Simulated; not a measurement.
Input, command and steps of a relaxation.

```yaml
crystal:
  lattice:
    - [5.6609117531, 0.0, 0.0]
    - [0.0, -5.6609117531, 0.0]
    - [0.0, 0.0, -5.6609117531]
  atoms:
    - { symbol: Si, position: [0.25, 0.25, 0.25] }
    - { symbol: Sn, position: [0.75, 0.75, 0.25] }
    - { symbol: Sn, position: [0.75, 0.25, 0.75] }
    - { symbol: Si, position: [0.25, 0.75, 0.75] }
    - { symbol: Si, position: [0.75, 0.75, 0.75] }
    - { symbol: Si, position: [0.25, 0.25, 0.75] }
    - { symbol: Si, position: [0.25, 0.75, 0.25] }
    - { symbol: Si, position: [0.75, 0.25, 0.25] }
    - { symbol: Ni, position: [0.0, 0.5, 0.5] }
    - { symbol: Ni, position: [0.5, 0.0, 0.5] }
    - { symbol: Ni, position: [0.5, 0.5, 0.0] }
    - { symbol: Ni, position: [0.0, 1.0, 1.0] }
basis:
  ecutwfc: 420
kpoints:
  mp_grid: { grid: [6, 6, 6] }
hamiltonian:
  xc: pbe
scf:
  occupations: { method: gaussian, width: 0.1 }
output:
  forces: true
  stress: true
  eigenvalues: true
relax:
  adjacent_minimum: "off"
  f_tol: 0.015
  max_steps: 60
  cell: { stress_tol: 0.15 }
```

```bash
dft run input.yaml --threads 2 --pin off --max-ram 5120MiB --backend cpu --events-out ev --progress --plain --runs-dir out
```

Level of theory: DFT PBE, scalar-relativistic, plane waves, PAW.

Of 6 frames 5 are shown, positions in Å and forces in eV/Å; the SCF threshold varies from step to step. Steps run on the plane waves of an earlier cell, with a Pulay correction in the pressure. The basis is chosen afresh for the last frame, the zero of the energies, and at times for earlier ones too; energy and pressure step there, also at an unchanged geometry.

```xyz
12
Lattice="5.6609 0.0000 0.0000 0.0000 -5.6609 0.0000 0.0000 0.0000 -5.6609" Properties=species:S:1:pos:R:3:forces:R:3 pbc="T T T" step=1 free_energy_over_end_meV_per_atom=41.44 pressure_GPa=2.97
Si    1.4152   -1.4152   -1.4152    0.0000    0.0000    0.0000
Sn    4.2457   -4.2457   -1.4152    0.0000    0.0000    0.0000
Sn    4.2457   -1.4152   -4.2457    0.0000    0.0000    0.0000
Si    1.4152   -4.2457   -4.2457    0.0000    0.0000    0.0000
Si    4.2457   -4.2457   -4.2457    0.0000    0.0000    0.0000
Si    1.4152   -1.4152   -4.2457    0.0000    0.0000    0.0000
Si    1.4152   -4.2457   -1.4152    0.0000    0.0000    0.0000
Si    4.2457   -1.4152   -1.4152    0.0000    0.0000    0.0000
Ni    0.0000   -2.8305   -2.8305    1.5551    0.0000    0.0000
Ni    2.8305    0.0000   -2.8305   -1.5551    0.0000    0.0000
Ni    2.8305   -2.8305    0.0000   -1.5551    0.0000    0.0000
Ni    0.0000   -5.6609   -5.6609    1.5551    0.0000    0.0000
12
Lattice="5.6801 0.0000 0.0000 0.0000 -5.7013 0.0000 0.0000 0.0000 -5.7013" Properties=species:S:1:pos:R:3:forces:R:3 pbc="T T T" step=2 free_energy_over_end_meV_per_atom=12.84 pressure_GPa=0.03
Si    1.4200   -1.4253   -1.4253    0.0000    0.0000    0.0000
Sn    4.2601   -4.2760   -1.4253    0.0000    0.0000    0.0000
Sn    4.2601   -1.4253   -4.2760    0.0000    0.0000    0.0000
Si    1.4200   -4.2760   -4.2760    0.0000    0.0000    0.0000
Si    4.2601   -4.2760   -4.2760    0.0000    0.0000    0.0000
Si    1.4200   -1.4253   -4.2760    0.0000    0.0000    0.0000
Si    1.4200   -4.2760   -1.4253    0.0000    0.0000    0.0000
Si    4.2601   -1.4253   -1.4253    0.0000    0.0000    0.0000
Ni    0.0666   -2.8506   -2.8506    0.8375    0.0000    0.0000
Ni    2.7734    0.0000   -2.8506   -0.8375    0.0000    0.0000
Ni    2.7734   -2.8506    0.0000   -0.8375    0.0000    0.0000
Ni    0.0666   -5.7013   -5.7013    0.8375    0.0000    0.0000
12
Lattice="5.6761 0.0000 0.0000 0.0000 -5.6556 0.0000 0.0000 0.0000 -5.6556" Properties=species:S:1:pos:R:3:forces:R:3 pbc="T T T" step=3 free_energy_over_end_meV_per_atom=1.87 pressure_GPa=2.17
Si    1.4190   -1.4139   -1.4139    0.0000    0.0000    0.0000
Sn    4.2571   -4.2417   -1.4139    0.0000    0.0000    0.0000
Sn    4.2571   -1.4139   -4.2417    0.0000    0.0000    0.0000
Si    1.4190   -4.2417   -4.2417    0.0000    0.0000    0.0000
Si    4.2571   -4.2417   -4.2417    0.0000    0.0000    0.0000
Si    1.4190   -1.4139   -4.2417    0.0000    0.0000    0.0000
Si    1.4190   -4.2417   -1.4139    0.0000    0.0000    0.0000
Si    4.2571   -1.4139   -1.4139    0.0000    0.0000    0.0000
Ni    0.1661   -2.8278   -2.8278   -0.1192    0.0000    0.0000
Ni    2.6720    0.0000   -2.8278    0.1192    0.0000    0.0000
Ni    2.6720   -2.8278    0.0000    0.1192    0.0000    0.0000
Ni    0.1661   -5.6556   -5.6556   -0.1192    0.0000    0.0000
12
Lattice="5.7103 0.0000 0.0000 0.0000 -5.6828 0.0000 0.0000 0.0000 -5.6828" Properties=species:S:1:pos:R:3:forces:R:3 pbc="T T T" step=4 free_energy_over_end_meV_per_atom=0.10 pressure_GPa=0.13
Si    1.4276   -1.4207   -1.4207    0.0000    0.0000    0.0000
Sn    4.2827   -4.2621   -1.4207    0.0000    0.0000    0.0000
Sn    4.2827   -1.4207   -4.2621    0.0000    0.0000    0.0000
Si    1.4276   -4.2621   -4.2621    0.0000    0.0000    0.0000
Si    4.2827   -4.2621   -4.2621    0.0000    0.0000    0.0000
Si    1.4276   -1.4207   -4.2621    0.0000    0.0000    0.0000
Si    1.4276   -4.2621   -1.4207    0.0000    0.0000    0.0000
Si    4.2827   -1.4207   -1.4207    0.0000    0.0000    0.0000
Ni    0.1588   -2.8414   -2.8414   -0.0160    0.0000    0.0000
Ni    2.6964    0.0000   -2.8414    0.0160    0.0000    0.0000
Ni    2.6964   -2.8414    0.0000    0.0160    0.0000    0.0000
Ni    0.1588   -5.6828   -5.6828   -0.0160    0.0000    0.0000
12
Lattice="5.7093 0.0000 0.0000 0.0000 -5.6862 0.0000 0.0000 0.0000 -5.6862" Properties=species:S:1:pos:R:3:forces:R:3 pbc="T T T" step=6 free_energy_over_end_meV_per_atom=0.00 pressure_GPa=0.00
Si    1.4273   -1.4216   -1.4216    0.0000    0.0000    0.0000
Sn    4.2820   -4.2647   -1.4216    0.0000    0.0000    0.0000
Sn    4.2820   -1.4216   -4.2647    0.0000    0.0000    0.0000
Si    1.4273   -4.2647   -4.2647    0.0000    0.0000    0.0000
Si    4.2820   -4.2647   -4.2647    0.0000    0.0000    0.0000
Si    1.4273   -1.4216   -4.2647    0.0000    0.0000    0.0000
Si    1.4273   -4.2647   -1.4216    0.0000    0.0000    0.0000
Si    4.2820   -1.4216   -1.4216    0.0000    0.0000    0.0000
Ni    0.1572   -2.8431   -2.8431    0.0003    0.0000    0.0000
Ni    2.6975    0.0000   -2.8431   -0.0003    0.0000    0.0000
Ni    2.6975   -2.8431    0.0000   -0.0003    0.0000    0.0000
Ni    0.1572   -5.6862   -5.6862    0.0003    0.0000    0.0000
```

It took 2.5 min on 2 threads of AMD EPYC 7R43 64-Core Processor (Zen 3), with other jobs on the host, peak memory 0.77 GiB.

Spin polarisation was left out, and a magnetic state may lie lower.